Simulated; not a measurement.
Bi:
```xyz
6
Lattice="6.6422 0.0000 0.0000 0.0000 6.6422 0.0000 0.0000 0.0000 34.0000" Properties=species:S:1:pos:R:3 pbc="T T F"
Bi     0.0000     0.0000    17.0000
Bi     3.3211     3.3211    17.0000
Bi     1.0572     4.3783    18.8462
Bi     5.5850     2.2639    18.8462
Bi     2.2639     1.0572    15.1538
Bi     4.3783     5.5850    15.1538
```
The layer is periodic in x and y and isolated along z.

Relaxed with PBE.

Question: All from plane-wave PAW PBE, unless another level is named. Give the electronic character.

Answer: metallic.

Question: Give the work function.

Answer: 3.70 eV.

Question: Give the gap with spin–orbit coupling.

Answer: none.

Space group P-42_1m. The layer was typed in or built on a layer type; whether it exists free-standing was not checked. The PBE relaxation kept the symmetry of its start; whether a distortion lowers the energy is not shown. Scalar-relativistic: spin–orbit coupling is off unless named, which matters more the heavier the elements.

Potentials: the later of the program's two PAW sets.
